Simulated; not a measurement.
**Property card for two-dimensional AlFe₃Te₂**

AlFe$_{3}$Te$_{2}$:
```yaml
crystal:
  lattice:
    - [4.06901, 0.00000, 0.00000]
    - [-2.03451, 3.52387, 0.00000]
    - [0.00000, 0.00000, 36.00000]
  atoms:
    - { symbol: Fe, position: [0.00000, 0.00000, 0.53336] }
    - { symbol: Fe, position: [0.00000, 0.00000, 0.46664] }
    - { symbol: Fe, position: [0.33333, 0.66667, 0.50000] }
    - { symbol: Al, position: [0.66667, 0.33333, 0.50000] }
    - { symbol: Te, position: [0.33333, 0.66667, 0.57002] }
    - { symbol: Te, position: [0.33333, 0.66667, 0.42998] }
```
The run is spin-polarised; directions of the spins, atom by atom: ↑ ↑ ↑ 0 0 0.
The layer is periodic in x and y and isolated along z.

Method: PBE in a plane-wave PAW code. Lattice and atoms are relaxed at this level; other levels are named.

Structure:

```yaml
In-plane lattice: a = 4.069 Å
distance_between_the_outermost_nuclei: 5.04 Å
```

Electronic structure:

```yaml
electronic_character: metallic
work_function: 4.32 eV
```

Magnetism:

```yaml
magnetic_order: ferromagnetic
net_moment: 0.98 μB per atom
```

Space group P-6m2 (Fe3GeTe2-type). The layer was typed in or built on a layer type; whether it exists free-standing was not checked. The cell was relaxed with PBE under the symmetry of its start; whether a distortion lowers the energy is not shown. Spin order of the final state: ferromagnetic, the only order run, not a proven ground state. No Hubbard U is applied. Scalar-relativistic: spin–orbit coupling is off unless named, which matters more the heavier the elements.

Potentials: the later of the program's two PAW sets.
